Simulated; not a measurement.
AgI (zinc blende), relaxed and computed with several functionals (plane waves, PAW).

```csv
functional,a (Å),gap (eV),B₀ by P(V) fit (GPa)
PBE,6.629,1.34,26.0
HSE06,6.620,2.50,25.9
LDA,6.348,1.06,41.3
```

All cells were relaxed under the symmetry of their starts (and spin orders); stability against distortions was not tested throughout. Rows with no word on spin ran without spin polarisation. Spin–orbit coupling is left out wherever it is not named.

Potentials: the earlier of the program's two PAW sets. The files were generated under PBE; for other functionals the program regenerates the frozen cores, and for LDA and PBEsol the local potential too.

The program is a plane-wave DFT code.
